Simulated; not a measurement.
Problem. ScPd₃N (anti-perovskite, Pm-3m) is relaxed with DFT-PBEsol with PAW potentials. What lattice parameters of the conventional cell result?

Solution. a = 4.144 Å.

Problem. Is it a metal or does it have a gap at this level?

Solution. No gap at this level.

The start of the workflow was typed in or built on a structure type; neither database checked (COD, Materials Project) lists it. Its standing as an ambient phase is unchecked. The PBEsol relaxation kept the symmetry of its start; phonons show weakly imaginary modes. The run is not spin-polarised. Spin–orbit coupling is left out wherever it is not named.

Potentials: the earlier of the program's two PAW sets. The files were generated under PBE; for other functionals the program regenerates the frozen cores, and for LDA and PBEsol the local potential too.
